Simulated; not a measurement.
Zn$_{2}$SnO$_{4}$ (hypothetical normal spinel, Fd-3m, with Sn on the tetrahedral and Zn on the octahedral sites; the real compound is an inverse spinel) at seven volumes, DFT-PBEsol with PAW potentials, atoms relaxed at each in a fixed cubic cell. One row is withheld.

| V (Å³/atom) | P (GPa) | gap on the k-mesh (eV) |
|---|---|---|
| 10.468 | 19.66 | 0.70 |
| 10.813 | 11.98 | 0.61 |
| 11.158 | 5.49 | 0.53 |
| 11.503 | 0.01 | 0.44 |
| 11.849 | -4.63 | 0.36 |
| 12.194 | ? | ? |
| 12.539 | -11.84 | 0.20 |

### Question
Fit the shown pressures and predict the withheld one.

### Answer
Third-order Birch–Murnaghan: P = (3/2)B₀(x^(7/2) − x^(5/2))[1 + (3/4)(B′ − 4)(x − 1)] with x = (V₀/V)^(2/3). Least squares on the six rows gives V₀ = 11.504 Å³/atom, B₀ = 167.5 GPa, B′ = 4.61. At V = 12.194, x = 0.9619 and P = -8.53 GPa. The run itself gave -8.55 GPa.

### Question
Do the same for the gap.

### Answer
A parabola in y = ln(V/V₀) gives E_g = 0.44 + (-2.8)y + (0)y² eV; at y = 0.0582 that is 0.28 eV. The run gave 0.28 eV.

A made-up cell: these elements were put on the sites of a structure type; the Crystallography Open Database copy checked does not list it. Whether it is the stable phase at ambient conditions was not checked. The cell was relaxed with PBEsol under the symmetry of its start; whether a distortion lowers the energy is not shown. Spin–orbit coupling is left out wherever it is not named.

Potentials: the earlier of the program's two PAW sets. The files were generated under PBE; for other functionals the program regenerates the frozen cores, and for LDA and PBEsol the local potential too.
